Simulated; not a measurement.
## Stress against strain in ScPd

```
CELL_PARAMETERS angstrom
3.28300 0.00000 0.00000
0.00000 3.28300 0.00000
0.00000 0.00000 3.28300
ATOMIC_POSITIONS crystal
Sc 0.50000 0.50000 0.50000
Pd 0.00000 0.00000 0.00000
```

Atom numbers follow the list: Sc1, Pd2.

The cell is COD entry 1523179, as deposited and not checked against the literature; nothing was relaxed.

Spin polarisation is left out, and whether a magnetic state lies lower isn't shown here.

These are results of an electronic-structure code, DFT, PBEsol, all-electron LAPW, scalar-relativistic, not measurements.

Numerical set-up: a Γ-centred 12×12×12 k mesh, Fermi–Dirac smearing of 0.05 eV, basis error target 0.25 meV/atom, no spin polarisation.

The strain is applied along the Cartesian axes of the cell as listed (γ is the engineering shear, twice εxy = εyz = εzx). Fractional coordinates are held (clamped ions).

σ is the change of stress from the unstrained cell, whose pressure is -1.67 GPa (positive in compression); in σ tension is positive, so slopes are stress–strain coefficients at that pressure. In a metal the k mesh adds noise.

Only quantities that a quadratic follows smoothly over the whole series are listed; rougher ones are left out.

```
      γ  σxy (GPa)
-0.0200      -0.95
-0.0100      -0.46
 0.0000       0.00
 0.0200       0.86
```

**Question.** Fit the series and read off the stiffness at zero strain.

**Answer.** Least-squares fits y = p0 + p1 x + p2 x² to the rows give σxy (GPa): p1 = 45.2, p2 = -120. So C44 (clamped ions) = 45 GPa.

**Question.** One run, at γ = 0.0100, is withheld. Predict its row.

**Answer.** The fits give 0.44; the run gave 0.44.

Run times: 5 timed runs behind this (inputs of 2 atoms) needed 19 to 72 s of wall time each (median 66 s), on one thread of Intel Xeon 6975P-C (Granite Rapids) or Intel Xeon Platinum 8375C (Ice Lake). Launch command: `dft run input.yaml --threads 1 --pin off --max-ram 3072MiB --backend cpu --events-out ev --progress --plain --runs-dir out`. The hosts were shared, so the times are rough. The program was a development build.
